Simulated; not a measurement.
The relaxed structure here is a generated cell of WC: the first start was made by a random draw of sites in a space group, and the end was not matched to a known phase here, so it may be hypothetical. Known forms of WC include space group No. 187.

A relaxed structure of WC. The numbers are results of PBE (plane waves to 420 eV, PAW, scalar-relativistic), not measurements.

```xyz
8
Lattice="2.5145 -3.4083 0.0000 2.5145 3.4083 0.0000 0.0000 0.0000 5.7068" Properties=species:S:1:pos:R:3 pbc="T T T"
C      1.2573    -1.7041     0.0000
C      1.2573    -1.7041     2.8534
C      1.2573     1.7041     0.0000
C      1.2573     1.7041     2.8534
W      0.0000     0.0000     0.0000
W      0.0000     0.0000     2.8534
W      2.5145     0.8595     4.2801
W      2.5145    -0.8595     1.4267
```

**Question.** Determine the symmetry and give the standard cell with its independent sites.

**Answer.** Space group Cmcm (No. 63); a = 5.029 Å, b = 6.817 Å, c = 5.707 Å, α = 90.00°, β = 90.00°, γ = 90.00°

```tsv
atom	site	symmetry	x	y	z
C	8d	-1	0.2500	0.2500	0.0000
W	4a	2/m..	0.0000	0.0000	0.0000
W	4c	m2m	0.0000	0.3739	0.2500
```

**Question.** Give the shortest distances between elements (the closest pairs, up to four, under 3.6 Å).

**Answer.** C–W 2.08 Å; C–C 2.51 Å; W–W 2.85 Å.

- Volume per atom = 12.23 Å³
- Density = 13.30 g/cm³
- Band gap = zero (metallic)
- Density of states at the Fermi level = about 0.44 states/eV/atom (0.05 eV Fermi–Dirac broadening, 12×12×8 k-mesh)

No spin polarisation in the result.

The run could not lose the symmetry of its start, so the end can be a saddle point.
